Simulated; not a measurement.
## LiAu₄Se₄Cl₄O₁₂: field gradients at two levels of theory

Cell: a Materials Project structure (computed, not necessarily an observed phase), atoms as given.

```cif
data_structure
_symmetry_space_group_name_H-M 'P 1'
_symmetry_Int_Tables_number 1
_cell_length_a 4.4750
_cell_length_b 9.9340
_cell_length_c 11.3457
_cell_angle_alpha 95.518
_cell_angle_beta 90.234
_cell_angle_gamma 90.030
_cell_volume 502.03
loop_
_atom_site_label
_atom_site_type_symbol
_atom_site_fract_x
_atom_site_fract_y
_atom_site_fract_z
_atom_site_occupancy
Li1 Li 0.20433 0.75608 0.35924 1
Se2 Se 0.29270 0.11748 0.26139 1
Se3 Se 0.79692 0.29037 0.91173 1
Se4 Se 0.21524 0.71003 0.07919 1
Se5 Se 0.70279 0.88224 0.74065 1
Au6 Au 0.01151 0.41228 0.18433 1
Au7 Au 0.00381 0.00168 0.99897 1
Au8 Au 0.99132 0.59026 0.81242 1
Au9 Au 0.98599 0.00070 0.50022 1
Cl10 Cl 0.64799 0.51499 0.67082 1
Cl11 Cl 0.33112 0.51248 0.33314 1
Cl12 Cl 0.71654 0.79095 0.45248 1
Cl13 Cl 0.28600 0.19271 0.53405 1
O14 O 0.34649 0.03818 0.11892 1
O15 O 0.31640 0.65356 0.93650 1
O16 O 0.98356 0.22021 0.24539 1
O17 O 0.91922 0.82201 0.06293 1
O18 O 0.94519 0.59946 0.12711 1
O19 O 0.09370 0.17962 0.93233 1
O20 O 0.69607 0.34451 0.05636 1
O21 O 0.01608 0.77843 0.75416 1
O22 O 0.10706 0.97974 0.32118 1
O23 O 0.06216 0.40646 0.87071 1
O24 O 0.65454 0.96200 0.88278 1
O25 O 0.89549 0.01232 0.68038 1
```

Atoms are numbered from 1 in the order listed; like atoms form one site, named after its first atom.

First run. Method: Kohn–Sham DFT, PBE, plane waves and PAW, scalar-relativistic, 420 eV cutoff, Γ-centred 7×3×3 k-points, Fermi–Dirac smearing 0.05 eV.

```csv
site,atom,V_zz (10²¹ V/m²),η
Se2,2,-30.3,0.10
Se3,3,-29.9,0.11
Se4,4,-30.2,0.07
Se5,5,-30.5,0.16
Au6,6,4.56,0.85
Au7,7,6.68,0.40
Au8,8,-8.90,0.69
Au9,9,-3.96,0.44
Cl10,10,31.1,0.05
Cl12,12,19.19,0.31
O15,15,13.38,0.78
O22,22,13.92,0.90
O23,23,15.21,0.94
O25,25,14.42,0.87
```

Second run. The same atoms and settings, except that the functional is LDA and the mesh is 8×4×3.

**Question.** What does the second run give?

**Answer.** 

```csv
site,atom,V_zz,η,change of V_zz
Se2,2,-29.6,0.10,+0.70
Se3,3,-29.3,0.11,+0.56
Se4,4,-29.7,0.07,+0.57
Se5,5,-29.9,0.17,+0.66
Au6,6,5.45,0.92,+0.89
Au7,7,7.41,0.52,+0.73
Au8,8,-10.25,0.64,-1.35
Au9,9,-5.56,0.43,-1.60
Cl10,10,31.2,0.05,+0.08
Cl12,12,19.53,0.30,+0.34
O15,15,13.04,0.78,-0.34
O22,22,13.60,0.91,-0.32
O23,23,14.95,0.93,-0.26
O25,25,14.15,0.86,-0.27
```

The largest change of V_zz is on Au9, from -3.96 to -5.56. In per cent, |V_zz| changes by -2 on Se, +11 to +40 on Au, 0 to +2 on Cl, -3 to -2 on O (all sites that start above 2). The table leaves out 11 of the 25 sites, with |V_zz| up to 29.35; their tensors move by 0.43 at most along any direction. The statements above cover all sites.

Spin–orbit coupling is left out, which by the program's warning shifts gradients at and beside heavy atoms such as Au by some per cent, and by up to a factor of two.
For the first run: The largest force is 0.3 eV/Å, so the atoms aren't at the calculated equilibrium and relaxing them would move these values. With these PAW files V_zz is typically within 2 to 3 % of all-electron values, but misses above 10 % occur on Li.
For the second run: At this cell the LDA pressure is -6 GPa, so with LDA the cell would shrink if it were relaxed. The largest force is 1.0 eV/Å, so the atoms aren't at the calculated equilibrium and relaxing them would move these values.

Cost: of two timed runs behind this (inputs of 25 atoms), the shorter took 7.4 min of wall time and the longer 9.8 min, on 2 threads of Intel Xeon at 2.5 GHz (Skylake/Cascade Lake). Launch command: `dft run input.yaml --threads 2 --pin off --max-ram 5120MiB --backend cpu --events-out ev --progress --plain --runs-dir out`. The hosts were shared, and the program was a development build.
